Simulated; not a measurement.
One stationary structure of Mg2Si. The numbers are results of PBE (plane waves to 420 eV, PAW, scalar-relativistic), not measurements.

```cif
data_Mg8Si4
_chemical_formula_sum 'Si4 Mg8'
_space_group_name_H-M_alt 'P 1'
_space_group_IT_number 1
_cell_length_a 7.04576
_cell_length_b 4.19094
_cell_length_c 8.04836
_cell_angle_alpha 90.000
_cell_angle_beta 90.000
_cell_angle_gamma 90.000
loop_
_space_group_symop_operation_xyz
  'x, y, z'
loop_
_atom_site_label
_atom_site_type_symbol
_atom_site_fract_x
_atom_site_fract_y
_atom_site_fract_z
_atom_site_occupancy
Si1 Si 0.25319 0.25000 0.12632 1
Si2 Si 0.75319 0.25000 0.37368 1
Si3 Si 0.74681 0.75000 0.87368 1
Si4 Si 0.24681 0.75000 0.62632 1
Mg1 Mg 0.13952 0.25000 0.43914 1
Mg2 Mg 0.63952 0.25000 0.06086 1
Mg3 Mg 0.86048 0.75000 0.56086 1
Mg4 Mg 0.36048 0.75000 0.93914 1
Mg5 Mg 0.03273 0.25000 0.83493 1
Mg6 Mg 0.53273 0.25000 0.66507 1
Mg7 Mg 0.96727 0.75000 0.16507 1
Mg8 Mg 0.46727 0.75000 0.33493 1
```

**Question.** Determine the symmetry and give the standard cell with its independent sites.

**Answer.** Space group Pnma (No. 62); a = 7.0458 Å, b = 4.1909 Å, c = 8.0484 Å, α = β = γ = 90.00°

```tsv
atom	site	symmetry	x	y	z
Si	4c	.m.	0.2532	0.2500	0.1263
Mg	4c	.m.	0.1395	0.2500	0.4391
Mg	4c	.m.	0.0327	0.2500	0.8349
```

This is the AFLOW prototype A2B_oP12_62_2c_c (C23, as in PbCl2).

**Question.** Give the shortest distances between elements (the closest pairs, up to four, under 3.6 Å).

**Answer.** Mg–Si 2.64 Å; Mg–Mg 3.04 Å.

| Item | Value |
|---|---|
| Volume per atom | 19.80 Å³ |
| Density | 2.14 g/cm³ |

No spin polarisation in the result.

The run could not lose the symmetry of its start; a randomly shaken copy of 12 atoms returns to this structure.

The first start was generated by placing the elements on the sites of a structure type. Materials Project lists a structure of Mg2Si in the same space group, Pnma (No. 62); the sites were not compared with it, nor with measured phases. Known forms of Mg2Si include space group No. 225.
